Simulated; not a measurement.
MgO (rock salt, Fm-3m) at seven volumes, PBEsol (plane waves, PAW), scaled uniformly. One row is withheld.

```csv
V (Å³/atom),P (GPa),gap on the k-mesh (eV)
8.513,18.03,5.58
8.794,?,?
9.075,5.10,4.92
9.355,-0.01,4.62
9.636,-4.38,4.34
9.917,-8.14,4.08
10.197,-11.37,3.84
```

### Question
Fit the shown pressures and predict the withheld one.

### Answer
P = (3/2)B₀(x^(7/2) − x^(5/2))[1 + (3/4)(B′ − 4)(x − 1)] with x = (V₀/V)^(2/3). Least squares on the six rows gives V₀ = 9.355 Å³/atom, B₀ = 157 GPa, B′ = 4.11. At V = 8.794, x = 1.0421 and P = 11.03 GPa. The run itself gave 11.05 GPa.

### Question
Do the same for the gap.

### Answer
A parabola in y = ln(V/V₀) gives E_g = 4.62 + (-9.6)y + (6)y² eV; at y = -0.0618 that is 5.24 eV. The run gave 5.24 eV.

The PBEsol relaxation began from a trigonal six-atom cell of another structure and ended in rock salt, with the volume changing by -16 %. Phonons of the rock-salt cell on a q-mesh show no instability.

Potentials: the later of the program's two PAW sets.
